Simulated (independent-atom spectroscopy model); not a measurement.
**X-ray reflectivity of W / SiO₂**

Simulated: specular X-ray reflectivity by Parratt recursion with Névot-Croce roughness and Henke factors; no beam divergence or background; θ is the grazing angle of incidence, not 2θ. Photon energy 8047.8 eV; layers from the top.

```
layer  density (g/cm³)  thickness (nm)  roughness of its top (nm)
    W            18.72            9.18                       0.21
 SiO₂              2.2       substrate                       0.96
```

(θ (°), log₁₀ R): (0.100, -0.01), (0.150, -0.02), (0.200, -0.03), (0.250, -0.04), (0.300, -0.05), (0.350, -0.07), (0.400, -0.09), (0.450, -0.13), (0.500, -0.19), (0.550, -0.31), (0.600, -0.55), (0.650, -0.98), (0.700, -1.67), (0.750, -1.89), (0.800, -1.63), (0.850, -1.56), (0.900, -1.63), (0.950, -1.81), (1.000, -2.09), (1.050, -2.42), (1.100, -2.64), (1.150, -2.63), (1.200, -2.54), (1.250, -2.51), (1.300, -2.55), (1.350, -2.64), (1.400, -2.78), (1.450, -2.94), (1.500, -3.07), (1.550, -3.15), (1.600, -3.17), (1.650, -3.18), (1.700, -3.21), (1.750, -3.25), (1.800, -3.32), (1.850, -3.40), (1.900, -3.48), (1.950, -3.55), (2.000, -3.60), (2.050, -3.65), (2.100, -3.69), (2.150, -3.73), (2.200, -3.77), (2.250, -3.82), (2.300, -3.88), (2.350, -3.93), (2.400, -3.98), (2.450, -4.03), (2.500, -4.07), (2.550, -4.11), (2.600, -4.16), (2.650, -4.20), (2.700, -4.24), (2.750, -4.29), (2.800, -4.33), (2.850, -4.37), (2.900, -4.41), (2.950, -4.46), (3.000, -4.50), (3.050, -4.54)

The reflectivity stays below one half from 0.55° on. Away from its ends the grid shows 2 minima deeper than 0.02 in log₁₀ R, and log₁₀ R is -4.5 at 3.05°.
